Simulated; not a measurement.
# Computed properties of MnAu

MnAu:
```
CELL_PARAMETERS angstrom
      0.00000     3.13774     3.13774
      3.13774     0.00000     3.13774
      3.13774     3.13774     0.00000
ATOMIC_POSITIONS crystal
  Mn 0.00000 0.00000 0.00000
  Au 0.25000 0.25000 0.25000
  Mn 0.50000 0.50000 0.50000
  Au 0.75000 0.75000 0.75000
```
The run is spin-polarised; directions of the spins, atom by atom: ↑ 0 ↓ 0.

Space group Pm-3m (No. 221), CsCl type; conventional cell a = 3.138 Å, b = 3.138 Å, c = 3.138 Å, α = 90.00°, β = 90.00°, γ = 90.00°.

Method: plane-wave PAW PBEsol. Geometry: relaxed at this level of theory. Other levels are named where they apply.

**Cell and energy**

```
Quantity                                                       Value
-----------------------------------------------------  -------------
Volume per atom                                             15.45 Å³
Density                                                  13.54 g/cm³
Formation energy from the elements (no fitted shifts)  0.065 eV/atom
```

**Electronic structure**

```
Property                                                                    Result
------------------------------------  --------------------------------------------
Electronic character                                             metallic (no gap)
Density of states at the Fermi level  0.57 states/eV per atom (mean over ±0.08 eV)
```

**Magnetism**

```
Quantity                   Result
--------------  -----------------
Magnetic order  antiferromagnetic
Net moment       0.00 μB per atom
```

**Mechanics**

```
Item                                                                 Value
----------------------------------  --------------------------------------
Bulk modulus (Birch–Murnaghan fit)                               1360 kbar
Pressure derivative B′                                                 5.1
Mechanical stability                stable (all eigenvalues of C positive)
```

The first step of the workflow began from a Materials Project structure, measured or hypothetical; the Crystallography Open Database copy checked does not list it. Its standing as an ambient phase is unchecked. The cell was relaxed with PBEsol under the symmetry of its start, as lowered by the spin order; whether a distortion lowers the energy is not shown. Magnetic state: antiferromagnetic, chosen from 4 collinear starts compared on coarse meshes (ties went to the first, and starts can fall back to one state), not a proven ground state. Point labels and valley counts follow the cell and symmetry of the run, lower than the named group. The references are the lowest solids computed at this level, not always the standard phases. Spin–orbit coupling is left out wherever it is not named.

Potentials: the later of the program's two PAW sets.
